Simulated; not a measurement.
RbGdO2:
```xyz
4
Lattice="1.7708 1.0224 6.5230 -1.7708 1.0224 6.5230 0.0000 -2.0448 6.5230" Properties=species:S:1:pos:R:3 pbc="T T T"
Gd     0.0000     0.0000     9.7844
O      0.0000     0.0000     4.4238
O      0.0000     0.0000    15.1451
Rb     0.0000     0.0000     0.0000
```
The run is spin-polarised, in the one order tried: ferromagnetic.

Relaxed with r²SCAN. Signs of the starting moments, in the order of the atoms: + 0 0 0.

**Question.** Give the Bader charges and volumes of the independent atoms, from the unnamed program at the r²SCAN level (PAW).

**Answer.** 

| atom | Bader charge (e) | Bader volume (Å³) |
|---|---|---|
| Gd1 | +2.08 | 15.1 |
| O2 | -1.44 | 16.1 |
| Rb4 | +0.80 | 23.5 |

Space group R-3m. The workflow started from an entry of the Crystallography Open Database (COD). Whether it is the stable phase at ambient conditions was not checked. Symmetry was held in the r²SCAN relaxation; its stability against distortions is not shown here. Magnetic state: ferromagnetic, the only order run, not a proven ground state. The cell computed holds one magnetic atom, so no antiferromagnetic order was within reach. The 4f shell of Gd is half filled with parallel spins, which leaves no choice of 4f orbital occupation within this spin state. No Hubbard U is applied. Spin–orbit coupling is left out wherever it is not named.

Potentials: the later of the program's two PAW sets.
